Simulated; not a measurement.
Data:

Ge2BP:
```xyz
4
Lattice="1.7921 1.0346 5.9929 -1.7921 1.0346 5.9929 0.0000 -2.0693 5.9929" Properties=species:S:1:pos:R:3 pbc="T T T"
B      0.0000     0.0000     0.0039
P      0.0000     0.0000    16.0422
Ge     0.0000     0.0000     8.9478
Ge     0.0000     0.0000     6.4681
```

This is the PBEsol-relaxed structure.

Question: All from DFT-PBEsol with PAW potentials, unless another level is named. Estimate the electronic character.

Answer: metallic (no gap).

Question: What about the density of states at the Fermi level?

Answer: 0.09 states/eV per atom (mean over ±0.08 eV).

Question: What about the formation energy from the elements (no fitted shifts)?

Answer: 0.064 eV/atom.

Space group R3m. The start of the workflow was typed in or built on a structure type; neither database checked (COD, Materials Project) lists it. Whether it is the stable phase at ambient conditions was not checked. The PBEsol relaxation kept the symmetry of its start; whether a distortion lowers the energy is not shown. The references are the lowest solids computed at this level, not always the standard phases. Spin–orbit coupling is left out wherever it is not named.

Potentials: the earlier of the program's two PAW sets. The files were generated under PBE; for other functionals the program regenerates the frozen cores, and for LDA and PBEsol the local potential too.
